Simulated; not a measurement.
**GePt at a changed volume: Field gradients at the nuclei**

The cell is a COD entry, relaxed with PBE at fixed cell and then changed (volume scaled by 1.02, ions relaxed).

```
Ge Pt
1.0
     5.76996    0.00000    0.00000
     0.00000    3.72551    0.00000
     0.00000    0.00000    6.12832
Ge Pt
4 4
Direct
  0.81519 0.75000 0.58803
  0.18481 0.25000 0.41197
  0.68481 0.25000 0.08803
  0.31519 0.75000 0.91197
  0.99929 0.75000 0.19142
  0.00071 0.25000 0.80858
  0.50071 0.25000 0.69142
  0.49929 0.75000 0.30858
```

Sites (sets of like atoms) are named by element and the number of their first atom in this list.

Level of theory: DFT, PBE, plane waves and PAW, scalar-relativistic, 420 eV cutoff, Γ-centred 8×13×8 k-points, Fermi–Dirac smearing 0.05 eV.

C_Q = eQV_zz/h, which is 24.18 MHz for Q = 1 b and V_zz = 10²¹ V/m²; η = (V_xx − V_yy)/V_zz. Directions are in the Cartesian axes of the cell vectors above, for the atom listed; none is given where the gradient is under 0.02 or η is above 0.95.

(1) Which values are expected at the nuclei?

Results:

(1) 

```
site  first atom                               first shell  V_zz (10²¹ V/m²)     η  direction of V_zz (x, y, z)
  Ge           1       6 Pt at 2.50–2.68 Å, 2 Ge at 3.03 Å             -6.71  0.98                            –
  Pt           5  6 Ge at 2.50–2.68 Å, 4 Pt at 2.97–3.00 Å              4.58  0.10               0.00 1.00 0.00
```

With no gap above 0.1 eV, as in a metal, the gradients can converge slowly in k. Spin–orbit coupling is left out, which by the program's warning shifts gradients at and beside heavy atoms such as Pt by some per cent, and by up to a factor of two. Where η is near 1 the sign of V_zz means little.

Cost: the run behind this (8 atoms in its input) took 2.4 min on one thread of Intel Xeon 6975P-C (Granite Rapids), with a peak memory of 1.6 GiB. Command: `dft run input.yaml --threads 1 --pin off --max-ram 3072MiB --backend cpu --events-out ev --progress --plain --runs-dir out`. The host was shared, and the program was a development build.
